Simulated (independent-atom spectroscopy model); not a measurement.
X-ray reflectivity of TiSi₂ / SiC

Simulated: specular X-ray reflectivity by Parratt recursion with Névot-Croce roughness and Henke factors; no beam divergence or background; θ is the grazing angle of incidence, not 2θ. Photon energy 8047.8 eV; layers from the top.

```
layer  density (g/cm³)  thickness (nm)  roughness of its top (nm)
TiSi₂             3.72            6.15                       0.18
  SiC             3.21       substrate                       0.74
```

| θ (°) | log₁₀ R |
| --- | --- |
| 0.1 | -0.02 |
| 0.15 | -0.03 |
| 0.2 | -0.04 |
| 0.25 | -0.09 |
| 0.3 | -0.84 |
| 0.35 | -1.23 |
| 0.4 | -1.52 |
| 0.45 | -1.77 |
| 0.5 | -2.00 |
| 0.55 | -2.22 |
| 0.6 | -2.43 |
| 0.65 | -2.63 |
| 0.7 | -2.81 |
| 0.75 | -2.96 |
| 0.8 | -3.09 |
| 0.85 | -3.19 |
| 0.9 | -3.27 |
| 0.95 | -3.34 |
| 1 | -3.41 |
| 1.05 | -3.48 |
| 1.1 | -3.56 |
| 1.15 | -3.64 |
| 1.2 | -3.73 |
| 1.25 | -3.82 |
| 1.3 | -3.91 |
| 1.35 | -4.00 |
| 1.4 | -4.08 |
| 1.45 | -4.16 |
| 1.5 | -4.22 |
| 1.55 | -4.28 |
| 1.6 | -4.33 |
| 1.65 | -4.38 |
| 1.7 | -4.42 |
| 1.75 | -4.47 |
| 1.8 | -4.52 |
| 1.85 | -4.58 |
| 1.9 | -4.63 |
| 1.95 | -4.69 |
| 2 | -4.74 |
| 2.05 | -4.80 |
| 2.1 | -4.85 |
| 2.15 | -4.90 |
| 2.2 | -4.94 |
| 2.25 | -4.99 |
| 2.3 | -5.03 |
| 2.35 | -5.07 |
| 2.4 | -5.11 |
| 2.45 | -5.16 |
| 2.5 | -5.20 |
| 2.55 | -5.24 |

The reflectivity stays below one half from 0.3° on. Away from its ends the grid shows no minima deeper than 0.02 in log₁₀ R, and log₁₀ R is -5.2 at 2.55°.
